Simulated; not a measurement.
## Notes on K₄HgP₂

```xyz
7
Lattice="2.6516 4.8926 -0.0779 -2.9054 5.0391 -0.0273 0.0044 -3.4069 9.1671" Properties=species:S:1:pos:R:3 pbc="T T T"
K    -0.1912    3.2024    1.3005
K    -0.0634    3.0780    7.4908
Hg    0.0371    0.0439    0.3124
P     0.0176    0.0253    2.5675
P    -0.2953    6.8355    6.7792
K    -0.0343    0.0995    5.5570
K    -0.2193    6.4945    3.4913
```

Method: PBE, no spin polarisation; PAW, plane waves to 420 eV, 4×4×2 Γ-centred mesh, fermi-dirac occupations (width 0.1 eV), atoms fixed.

Stress: The pressure is 1.1 GPa (compression positive), so with the atoms held at these fractions the cell would first expand; the forces are large, so a full relaxation may end otherwise. The principal stresses 0.3, 1.5, 1.5 GPa differ, so its shape would change too.
Charges: Bader charges in e: K +0.73, Hg -0.37, P -1.39 to -1.16. In the mean K gives up most and P takes most.
Electronic structure: The gap is 0.85 eV, indirect (the least direct gap found is 0.88 eV).
Forces: The largest is on Hg3: 2.90 eV/Å, components (-0.11, 0.09, -2.90). It makes 177° with the line to a nearest neighbour, P4 at 2.26 Å, pointing away from it.
Relaxing would lower it.

Origin: a strained cell with displaced atoms, so it need not be a known compound. Caveats: no spin-orbit coupling, which can shift this gap by tenths of an eV; atoms or cell far from equilibrium.

Time and hardware: the run behind this (7 atoms in its input) took 24 s of wall time on 2 threads (processor not recorded). The program was a development build.
